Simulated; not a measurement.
Input and command of a calculation (plane waves; scalar-relativistic PAW potentials unless the input names others):

```yaml
crystal:
  lattice:
    - [1.51441377, 2.6230415934, 0.0]
    - [0.0, 0.0, 4.7521888814]
    - [4.5134430868, -2.6058375811, 0.0]
  atoms:
    - { symbol: Ti, position: [0.5, 0.25, 0.8242841609] }
    - { symbol: Ti, position: [0.0, 0.25, 0.3407356539] }
    - { symbol: Hf, position: [0.5, 0.75, 0.1689544278] }
    - { symbol: Ti, position: [0.0, 0.75, 0.6660257574] }
basis:
  ecutwfc: 420
kpoints:
  mp_grid: { grid: [14, 10, 8] }
hamiltonian:
  xc: pbe
scf:
  occupations: { method: gaussian, width: 0.1 }
  mixing: { algorithm: msr1, beta: 0.7 }
output:
  forces: true
  eigenvalues: true
  stress: true
```

```bash
dft run input.yaml --threads 1 --pin off --max-ram 2560MiB --backend cpu --events-out ev --progress --plain --runs-dir out
```

Abridged log:
```
Basis set: ecut = 420 eV, 1457 PW (Γ), exchange–correlation on 48×64×72 points (8 copies of the dense FFT grid, shifted against one another)
Bands: 38, of which v1, the nominal top of the filled ones, is band 31 counted from 1 (30 counted from 0)
Symmetry: 4 space group operations
k-points: 240 of 1120 (time reversal used)
SCF iter   1: F=—  HF=-23220.239705 eV  |F-HF|=—  |Δ(HF+E_count)|=         —  Δρ=6.24e-3  dr2=4.96e-2  ethr=1.77e-3  ⟨swp⟩=3.6  Hψ=27511  notcnv=0
SCF iter   2: F=—  HF=-23220.243257 eV  |F-HF|=—  |Δ(HF+E_count)|=   3.55e-3  Δρ=8.59e-3  dr2=1.08e-1  ethr=8.00e-5  ⟨swp⟩=2.0  Hψ=13899  notcnv=0  defer=194
SCF iter   3: F=—  HF=-23220.237839 eV  |F-HF|=—  |Δ(HF+E_count)|=   5.42e-3  Δρ=4.36e-3  dr2=2.84e-2  ethr=8.00e-5  ⟨swp⟩=2.0  Hψ=12060  notcnv=0  defer=194
SCF iter   4: F=—  HF=-23220.236216 eV  |F-HF|=—  |Δ(HF+E_count)|=   1.62e-3  Δρ=1.12e-3  dr2=1.78e-3  ethr=4.57e-5  ⟨swp⟩=1.9  Hψ=9638  notcnv=0  defer=194
SCF iter   5: F=—  HF=-23220.236127 eV  |F-HF|=—  |Δ(HF+E_count)|=   8.92e-5  Δρ=3.95e-4  dr2=1.38e-4  ethr=2.87e-6  ⟨swp⟩=2.0  Hψ=10352  notcnv=0  defer=194
SCF iter   6: F=—  HF=-23220.236141 eV  |F-HF|=—  |Δ(HF+E_count)|=   1.39e-5  Δρ=4.03e-4  dr2=2.59e-4  ethr=2.22e-7  ⟨swp⟩=2.0  Hψ=12566  notcnv=0  defer=194
SCF iter   7: F=—  HF=-23220.236126 eV  |F-HF|=—  |Δ(HF+E_count)|=   1.46e-5  Δρ=9.42e-5  dr2=1.21e-5  ethr=2.22e-7  ⟨swp⟩=2.0  Hψ=10452  notcnv=0  defer=194
SCF iter   8: F=—  HF=-23220.236240 eV  |F-HF|=—  |Δ(HF+E_count)|=   1.14e-4  Δρ=3.61e-5  dr2=7.58e-7  ethr=1.94e-8  ⟨swp⟩=2.0  Hψ=12161  notcnv=0  defer=6
SCF iter   9: F=-23220.236240 eV  HF=-23220.236240 eV  |F-HF|=4.10e-8  |Δ(HF+E_count)|=   5.58e-8  Δρ=1.22e-5  dr2=8.91e-8  ethr=1.61e-10  ⟨swp⟩=5.7  Hψ=38251  notcnv=0
SCF 1 converged in 9 iterations: F = -23220.236240 eV  dr2 = 8.91e-8
SCF converged after 9 iterations
Free energy (F): -23220.236240 eV
Harris-Foulkes:  -23220.236240 eV  (|F-HF|=4.10e-8)
Internal energy: -23220.217328 eV  (E = F + TS)
E sigma→0 (E₀):  -23220.226784 eV
Entropy (-TS):   -0.018912 eV (-4.728 meV/atom)
Fermi energy:    15.194612 eV
--- Forces (eV/Å), atoms counted from 1 ---
  atom   1  Ti    -0.00228084     0.00131684     0.00000000
  atom   2  Ti    -0.00353767     0.00204248     0.00000000
  atom   3  Hf     0.00402899    -0.00232614     0.00000000
  atom   4  Ti     0.00178646    -0.00103141     0.00000000
--- Stress (GPa, compression-positive) ---
        0.008103      -0.004460       0.000000
       -0.004460       0.002953       0.000000
        0.000000       0.000000      -0.057057
  P = ⅓ Tr σ = -0.0153 GPa (-0.153 kbar)
```

Apart from outputs, empty bands and the relaxation, which only the reference makes, the input differs from a reference run on usual settings in scf.mixing.algorithm: not typed → "msr1"; scf.mixing.beta: not typed → 0.7. The reference, at the same geometry, ended its own course with pressure -0.02 GPa, largest force 0.005 eV/Å, no gap on the mesh. This run converged in 9 SCF iterations with an energy at zero smearing within 0.01 meV/atom of the reference's, pressure -0.02 GPa, largest force 0.005 eV/Å, no gap on the mesh.

Time: 54 s on 1 thread of Intel(R) Xeon(R) Platinum 8375C CPU @ 2.90GHz (Ice Lake) (shared host), peak memory 0.79 GiB.